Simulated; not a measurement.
## KCo, a known structure type with other elements, at an estimated volume

```
CELL_PARAMETERS angstrom
3.52070 0.00000 0.00000
0.00000 3.52070 0.00000
0.00000 0.00000 3.52070
ATOMIC_POSITIONS crystal
K 0.00000 0.00000 0.00000
Co 0.50000 0.50000 0.50000
```

Level: PBE, no spin polarisation; 420 eV; 10×10×10 Γ-centred mesh; fermi-dirac occupations (width 0.0225 eV); the program, fixed geometry.

Is it stable against the elements?

1.88 eV an atom against the elements' usual phases (free molecules for gases, crystals otherwise, with no correction for O₂ or N₂), so at this geometry it isn't bound against them. Relaxing would lower it.

Metal or insulator?

It is a metal, with about 10 states/eV a cell as the mean within 0.25 eV of the Fermi level, mostly Co d (95 %).

What do density and ELF say about some of the short contacts?

K–Co at 3.05 Å: least valence density 0.11 e/Å³ and ELF 0.06 there. K–K at 3.52 Å: least valence density 0.04 e/Å³ and ELF 0.03 there. Co–Co at 3.52 Å: least valence density 0.10 e/Å³ and ELF 0.45 there. Both are smooth PAW fields, read partly inside the augmentation spheres.

Which element gives electrons and which takes them?

Bader charges in e: K +0.54, Co -0.54. In the mean K gives up most and Co takes most.

Origin: a known structure type with other elements, at an estimated volume, so it need not be a known compound. Caveats: no spin polarisation, so a magnetic state may lie lower.

Time and hardware: the run behind this (2 atoms in its input) needed 15 s (wall time) on one thread (processor not recorded). The program was a development build.
